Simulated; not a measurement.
HfSi2 in space group Cmcm (No. 63; Si on 4c, Si on 4c, Hf on 4c) under volume change, the unnamed program at the PBEsol level (PAW), shape and atoms relaxed at each volume.

| V (Å³/atom) | E − E(relaxed) (meV/atom) | P (GPa) |
|---|---|---|
| 14.440 | 63.6 | 15.44 |
| 14.916 | 26.8 | 9.49 |
| 15.392 | 6.4 | 4.39 |
| 15.868 | 0.0 | 0.00 |
| 16.344 | 5.8 | -3.82 |
| 16.820 | 22.2 | -7.12 |
| 17.296 | 47.6 | -9.94 |

**Question.** What does a third-order Birch–Murnaghan fit give for V₀, B₀ and B′?

**Answer.** V₀ = 15.87 Å³/atom, B₀ = 136 GPa, B′ = 3.9.

The cell was relaxed with PBEsol under the symmetry of its start. The run is not spin-polarised. Scalar-relativistic: spin–orbit coupling is off unless named, which matters more the heavier the elements.

Potentials: the later of the program's two PAW sets.
